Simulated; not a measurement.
**Spin spirals in GdAg (Pm-3m)**

Geometry: a structure as deposited in COD; nothing is relaxed.

Functional, mesh and filling: PBE, 10×10×10 k mesh, Fermi–Dirac smearing of 0.1 eV. PAW means the program on its default frozen-core files; LAPW is all-electron LAPW. Site moments are integrated in spheres about the atoms, whose radii differ between the methods.

The reference run was typed so:

```yaml
crystal:
  lattice:
    - [3.653, 0.0, 0.0]
    - [0.0, 3.653, 0.0]
    - [0.0, 0.0, 3.653]
  atoms:
    - { symbol: Gd, position: [0.5, 0.5, 0.5], spin: 7.0, spin_axis: [1.0, 0.0, 0.0] }
    - { symbol: Ag, position: [0.0, 0.0, 0.0] }
magnetization:
  noncollinear: true
  spin_spiral: { q: [0.0, 0.0, 0.0] }
kpoints:
  mp_grid: { grid: [10, 10, 10] }
scf:
  occupations: { method: fermi_dirac, width: 0.1 }
hamiltonian:
  xc: pbe
  pseudopotentials: { kind: paw }
output:
  eigenvalues: false
```

Command: `dft run input.yaml --threads 2 --pin off --max-ram 5120MiB --backend cpu --events-out ev --progress --plain --runs-dir out`

The input for «spiral at 0.6 of the way from Γ to R» by LAPW differs from it in these lines, output keys apart:

```diff
-  spin_spiral: { q: [0.0, 0.0, 0.0] }
+  spin_spiral: { q: [0.3, 0.3, 0.3] }
-  mp_grid: { grid: [10, 10, 10] }
+  mp_grid: { grid: [10, 10, 10], shift: [0.5, 0.5, 0.5] }
-  pseudopotentials: { kind: paw }
+  pseudopotentials: { kind: all_electron, lapw: { basis_error: 0.0005 } }
```

Flat spirals without spin–orbit coupling: moments start in the xy plane and turn about z by q·R from cell to cell, and their directions inside a cell are free. q runs from Γ to R = (0.500, 0.500, 0.500) in reciprocal cell vectors. Energies count from each method's run at q = 0. Each q is a vector of the k mesh, and the mesh is shifted by q/2 where needed, so that both spin components are sampled on the same points as at q = 0. In the program a GGA is taken by the program's default for non-collinear spins.

```csv
fraction of Γ–R,q (1/Å),ΔF PAW (meV/cell),ΔF LAPW (meV/cell),"largest moment, PAW (μB)"
0.000,0.000,0.0,0.0,7.00
0.200,0.298,+2.6,–,6.99
0.400,0.596,+4.0,–,6.98
0.600,0.894,+2.7,+2.6,6.98
0.800,1.192,+3.5,+3.4,6.97
1.000,1.490,+9.8,–,6.95
```

q = 0 is the lowest point of the line, so the state at q = 0 is stable against these spirals.

Task: A further pair of PAW runs: cone of 30 degrees at 0.6 of the way from Γ to R (directions held, energy taken at the target), against the same at q = 0. What is the energy difference?

Result: +0.9 meV/cell, with a largest moment of 7.00 μB.

Without U a semilocal functional puts the f levels too near the Fermi level, which can change moments and the order of magnetic states; site and cell moments are spin moments. Spin–orbit coupling is left out although heavy atoms are present. In at least one run the program's final test of stability wasn't made or came to no verdict. With open f shells a run can end in a state that isn't the lowest. None of this fixes the real material's magnetic order: only patterns that fit the cell were computed, without spin fluctuations and on one mesh and smearing, with a functional that can overstate moments.

Run times: 11 timed runs behind this (inputs of 2 atoms) took 46 s to 17 min of wall time each (median 2.3 min), on 2 threads of Arm Neoverse V1. The hosts were shared with other jobs. The program was a development build.
